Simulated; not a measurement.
According to r²SCAN in a plane-wave PAW code, CoC in the zinc blende structure (F-43m) relaxes to a = 4.230 Å. Co has 4 nearest neighbours from 1.83 Å (tetrahedral); C has 4 nearest neighbours from 1.83 Å (tetrahedral). Its formation energy from the elements is 640 meV/atom, with no fitted shifts.

Electronic character: metallic (no gap). The magnetic state found is non-magnetic (starting moments vanished).

An equation-of-state fit gives a bulk modulus of 256 GPa. The relaxed-ion elastic constants in GPa are C11 = 327, C12 = 220, C44 = 78.6. The elastic constants imply a Debye temperature near 523 K.

The start of the workflow was typed in or built on a structure type; neither database checked (COD, Materials Project) lists it. Whether it is the stable phase at ambient conditions was not checked. Symmetry was held in the r²SCAN relaxation; whether a distortion lowers the energy is not shown. The workflow began spin-polarised and lost its moments. The volume moved by 60 % from the start of the relaxation. Its formation energy is positive at this level, so the cell may be metastable or incomplete. As this level gives no gap, shear constants depend on the k-mesh and smearing (Fermi–Dirac, 0.1 eV here). The references are the lowest solids computed at this level, not always the standard phases.

Potentials: the earlier of the program's two PAW sets. The files were generated under PBE; for other functionals the program regenerates the frozen cores, and for LDA and PBEsol the local potential too.
